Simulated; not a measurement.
CrGe:
```xyz
4
Lattice="4.2490 0.0000 0.0000 0.0000 4.2490 0.0000 0.0000 0.0000 2.8916" Properties=species:S:1:pos:R:3 pbc="T T T"
Cr     0.0000     0.0000     0.0000
Ge     2.1245     0.0000     1.4458
Cr     2.1245     2.1245     0.0000
Ge     0.0000     2.1245     1.4458
```
Starting moments (μB, in the order of the atoms Cr Ge Cr Ge): 1.7 0.0 -1.7 0.0.

Relaxed with PBEsol. Special points in fractions of this cell's reciprocal vectors: Γ (0.000, 0.000, 0.000); X (0.000, 0.500, 0.000); M (0.500, 0.500, 0.000); Z (0.000, 0.000, 0.500); R (0.000, 0.500, 0.500); A (0.500, 0.500, 0.500).

Q: List the band energies nearest the Fermi level at these points for PBEsol in a plane-wave PAW code.

A: In eV from the Fermi level; about four levels below and three above (degenerate sets whole), none deeper than 8.9 eV; points with the same levels are listed once.

```
k                      below           above
---  -----------------------  --------------
Γ ↑  -2.14 -1.64 -0.32 -0.32  0.53 1.40 1.40
X ↑  -1.46 -0.71 -0.49 -0.24  0.61 1.29 1.41
M ↑  -1.26 -0.97 -0.97 -0.75  1.24 1.24 1.48
Z ↑  -3.96 -1.48 -1.15 -1.15  0.78 1.38 1.73
R ↑   -1.01 -0.76 -0.17 0.00  0.37 0.53 1.60
A ↑  -1.88 -0.74 -0.29 -0.29  0.53 1.49 1.93
```

Space group P4/mmm (nearly CsCl type). A made-up cell: these elements were put on the sites of a structure type; neither database checked (COD, Materials Project) lists it. Whether it is the stable phase at ambient conditions was not checked. The cell lies within 0.15 Å of space group Pm-3m (CsCl type), so the lower symmetry may be a remainder of the relaxation or due to the spin order. The cell was relaxed with PBEsol under the symmetry of its start, as lowered by the spin order; its stability against distortions is not shown here. Magnetic state: antiferromagnetic, chosen from 4 collinear starts compared on coarse meshes (ties went to the first, and starts can fall back to one state), not a proven ground state. The program gave a warning on the electronic state, which may not be the lowest. Point labels and valley counts follow the cell and symmetry of the run, lower than the named group. Scalar-relativistic: spin–orbit coupling is off unless named, which matters more the heavier the elements.

Potentials: the later of the program's two PAW sets.
